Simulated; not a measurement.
CoPtO$_{2}$:
```
CELL_PARAMETERS angstrom
      1.41062     0.81442     5.93433
     -1.41062     0.81442     5.93433
      0.00000    -1.62884     5.93433
ATOMIC_POSITIONS crystal
  Co 0.50000 0.50000 0.50000
  Pt 0.00000 0.00000 0.00000
  O  0.11234 0.11234 0.11234
  O  0.88766 0.88766 0.88766
```

Relaxed with r²SCAN. Special points in fractions of this cell's reciprocal vectors: Γ (0.000, 0.000, 0.000); T (0.500, 0.500, 0.500); H2 (0.821, 0.179, 0.500); H0 (0.500, -0.179, 0.179); L (0.500, 0.000, 0.000); S0 (0.340, -0.340, 0.000); S2 (0.660, 0.000, 0.340); F (0.500, 0.000, 0.500).

**Question.** List the band energies nearest the Fermi level at these points for r²SCAN in a plane-wave PAW code.

**Answer.** In eV from the Fermi level; about four levels below and three above (degenerate sets whole), none deeper than 8.9 eV; points with the same levels are listed once.

```csv
k,below,above
Γ,-2.57 -2.57 -2.16 -1.83 -1.83,1.98 1.98 3.00
T,-2.50 -2.50 -1.51 -0.99 -0.99,1.58 1.58 4.25
H2,-2.67 -2.28 -1.85 -1.63,0.53 1.26 1.75
L,-1.99 -1.72 -1.70 -0.09,1.21 1.41 1.50
S0,-2.66 -2.28 -1.88 -1.60,0.51 1.28 1.72
F,-2.24 -1.99 -1.70 -0.09,0.34 1.90 2.34
```

Space group R-3m. The r²SCAN relaxation kept the symmetry of its start. The run is not spin-polarised. No Hubbard U is applied. Without spin polarisation and U, an open-shell compound can come out a false metal. Scalar-relativistic: spin–orbit coupling is off unless named, which matters more the heavier the elements.

Potentials: the later of the program's two PAW sets.
